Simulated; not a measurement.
The relaxed structure here is a generated cell of GaAs: the first start was made by placing the elements on the sites of a structure type, and the end was not matched to a known phase here, so it may be hypothetical. Known forms of GaAs include space group No. 216.

A relaxed structure of GaAs. Space group P1 (No. 1). These are PBEsol (plane waves to 420 eV, PAW, scalar-relativistic) values and carry that method's errors.

Space group P1 (No. 1); a = 3.9918 Å, b = 6.0399 Å, c = 7.8241 Å, α = 94.68°, β = 97.68°, γ = 102.35°

```json
[
 {"atom": "Ga", "site": "1a", "symmetry": "1", "x": "0.8993", "y": "0.9309", "z": "0.2899"},
 {"atom": "Ga", "site": "1a", "symmetry": "1", "x": "0.3815", "y": "0.0502", "z": "0.6580"},
 {"atom": "Ga", "site": "1a", "symmetry": "1", "x": "0.0569", "y": "0.4311", "z": "0.9272"},
 {"atom": "Ga", "site": "1a", "symmetry": "1", "x": "0.8544", "y": "0.4306", "z": "0.6044"},
 {"atom": "As", "site": "1a", "symmetry": "1", "x": "0.3162", "y": "0.8274", "z": "0.1094"},
 {"atom": "As", "site": "1a", "symmetry": "1", "x": "0.7980", "y": "0.8197", "z": "0.5743"},
 {"atom": "As", "site": "1a", "symmetry": "1", "x": "0.4818", "y": "0.1896", "z": "0.9675"},
 {"atom": "As", "site": "1a", "symmetry": "1", "x": "0.2426", "y": "0.3256", "z": "0.4087"}
]
```

| Property | Value |
|---|---|
| Volume per atom | 22.68 Å³ |
| Band gap | no gap (metallic) |
| Density of states at the Fermi level | about 0.13 states/eV/atom (0.05 eV Fermi–Dirac broadening, 12×8×6 k-mesh) |
| Shortest distances | As–Ga 2.42 Å; As–As 2.54 Å; Ga–Ga 2.55 Å |
| k-mesh | 12×8×6 |

Band energies at high-symmetry points (eV from the Fermi level; labels of this space group; no spin-orbit coupling), from −5 eV up to 5.0 eV:

```
point                                                                                                            energies
-----  ------------------------------------------------------------------------------------------------------------------
Γ                       -4.37 -3.09 -2.52 -2.45 -1.93 -1.32 -1.21 -0.99 0.11 0.74 1.05 1.57 2.25 2.43 2.81 3.60 4.42 4.87
X                 -3.95 -3.84 -2.42 -2.17 -1.79 -1.52 -1.24 -1.00 -0.89 1.30 1.37 1.84 2.11 2.65 3.60 3.75 4.14 4.58 4.83
Y      -3.96 -3.61 -3.04 -2.46 -1.98 -1.91 -1.55 -1.16 -0.90 -0.67 0.47 0.87 1.26 1.93 2.30 2.80 3.92 4.03 4.38 4.47 4.89
Z                            -4.13 -3.86 -3.47 -3.04 -2.67 -2.25 -1.99 -0.89 0.09 1.64 1.84 2.46 2.94 3.35 3.99 4.41 4.84
R2                                -3.97 -3.45 -3.25 -2.49 -2.41 -2.02 -1.90 -0.62 0.61 0.81 1.18 1.93 2.94 3.25 4.38 4.84
T2                           -4.32 -3.88 -3.27 -2.28 -2.24 -2.12 -1.36 -0.64 0.79 1.11 1.70 2.70 2.80 3.14 3.48 4.20 4.57
U2                                    -4.12 -4.03 -3.08 -3.03 -2.49 -1.94 -1.73 -1.26 -0.13 0.61 1.32 2.06 2.79 3.09 4.38
V2                -4.22 -2.89 -2.40 -2.09 -1.98 -1.70 -1.26 -1.03 -0.47 0.70 1.26 1.71 2.12 2.49 2.78 3.29 4.05 4.35 4.70
```

No spin polarisation in the result.

It was reached from a disturbed copy of a P4₂/mmc (No. 131) cell, against which it lies -0.26 eV/atom.
